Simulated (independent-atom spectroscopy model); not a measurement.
Model calculation of the angle-resolved photoelectron peak ratio of a uniform film on a substrate, with effective attenuation lengths from TPP-2M inelastic mean free paths (nominal band gaps) corrected for elastic scattering by the single-scattering albedo, Dirac-Hartree-Slater cross sections, magic-angle geometry in the dipole approximation. Angles are from the surface normal. Film Cu (8.28 g/cm³) on Al₂O₃ (3.95 g/cm³), photon energy 9251.7 eV, peaks Cu 1s (film) and Al 1s (substrate).

Attenuation lengths: 0.471 nm for the film peak in the film, 7.66 nm for the substrate peak in the film and 12.7 nm in the substrate.

**Question.** The model is R = R∞·[1 − exp(−d/(L_f cos θ))]/exp(−d/(L_s cos θ)), with L_f and L_s the lengths of the film and substrate peaks in the film, and R∞ = 1.127 the ratio of the two bulk signals. How thick is the film?

| emission angle (°) | film/substrate ratio |
| --- | --- |
| 0 | 0.870 |
| 10 | 0.877 |
| 20 | 0.901 |
| 30 | 0.942 |
| 40 | 1.00 |
| 45 | 1.04 |
| 50 | 1.09 |
| 55 | 1.14 |

**Answer.** d = 0.59 nm. At normal emission 1 − exp(−d/L_f) = 0.714 and exp(−d/L_s) = 0.926, which gives R ≈ 0.870.
